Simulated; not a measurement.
Question: Each is relaxed and computed with plane-wave PAW r²SCAN. Which is the only metal?
A. CeO2, fluorite
B. CeRu3C, anti-perovskite
C. Y2CI2, P-3m1 (Y on 2d, C on 1a, I on 2d)
D. Sr3BiN, anti-perovskite

Answer: B, CeRu3C, anti-perovskite. CeRu3C: metal; Sr3BiN: gap 0.60 eV (direct); Y2CI2: gap 0.85 eV (indirect); CeO2: gap 2.20 eV (indirect). The 4f shell is in the valence, and the state reached may lie above the lowest one. Standing as an ambient phase not checked: CeRu3C, anti-perovskite; Sr3BiN, anti-perovskite; Y2CI2, P-3m1 (Y on 2d, C on 1a, I on 2d). Began spin-polarised and lost the moments: CeO2, fluorite. Weakly bound layers, chains or molecules computed without a dispersion correction, so cells and soft constants are ill determined: Y2CI2, P-3m1 (Y on 2d, C on 1a, I on 2d). All cells were relaxed under the symmetry of their starts (and spin orders); stability against distortions was not tested throughout. Rows with no word on spin ran without spin polarisation. No Hubbard U is applied. Spin–orbit coupling is left out wherever it is not named.

Potentials: the later of the program's two PAW sets.
